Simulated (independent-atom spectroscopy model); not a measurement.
## X-ray fluorescence of K₂MgH₄

Material: K₂MgH₄, density 1.598 g/cm³ (from a cell in the Crystallography Open Database). Simulated primary fluorescence of a thick homogeneous sample (Sherman equation, xraylib cascade cross sections); no secondary enhancement or detector response. Only a fixed set of main lines is modelled (Kα, Kβ; from Sc Lℓ, Lη, Lα, Lβ1-4,6,15, Lγ1-3; from Gd Mα and Mβ, which are rough), and Siegbahn partners within 80 eV are merged at their weighted mean. Lines under 1 keV or 0.3 % are left out.

Input settings:

```yaml
task: "xrf"
elements: ["K", "Mg", "H"]
counts: [2, 1, 4]
density: 1.598   # g/cm^3
photon_energy: 20.216   # keV
incidence_angle: 60   # deg
take_off_angle: 40   # deg
```

Conditions: 20.216 keV photons, incidence 60°, take-off 40° from the surface.

| energy (keV) | assignment | relative intensity | depth (μm) |
| --- | --- | --- | --- |
| 3.313 | K Kα1,2 | 100.0 | 16 |
| 3.590 | K Kβ1,3 | 14.3 | 20 |

The depth is the 1/e sampling depth of each line in this geometry.

No peak is listed for Mg, H: its lines are not excited, lie outside the range or fall under the cut.
